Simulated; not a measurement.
HfSO (P2_13), relaxed with PBEsol (plane waves, PAW): a = 5.645 Å, b = 5.645 Å, c = 5.645 Å, α = 90.00°, β = 90.00°, γ = 90.00°.

```
Property                         Result
-------------------------------  ------
gap (eV)                           2.75
ΔH_f (eV/atom)                    -2.58
B₀ by P(V) fit (GPa)                150
electron conductivity mass (mₑ)    0.86
```

Q: The same phase is relaxed and computed with r²SCAN in the same code. What are the cell and these values now?

A: a = b = c = 5.681 Å, α = β = γ = 90.00°.

- gap (eV) = 3.29
- ΔH_f (eV/atom) = -2.79
- B₀ by P(V) fit (GPa) = 151
- electron conductivity mass (mₑ) = 0.94

Standing as an ambient phase not checked: HfSO, P2_13 (Hf on 4a, S on 4a, O on 4a). All cells were relaxed under the symmetry of their starts (and spin orders); stability against distortions was not tested throughout. Rows with no word on spin ran without spin polarisation. Scalar-relativistic: spin–orbit coupling is off unless named, which matters more the heavier the elements.

Potentials: the later of the program's two PAW sets.

The program is a plane-wave DFT code.

Formation energies count from the lowest solids of the elements computed at the same level, not from gases.
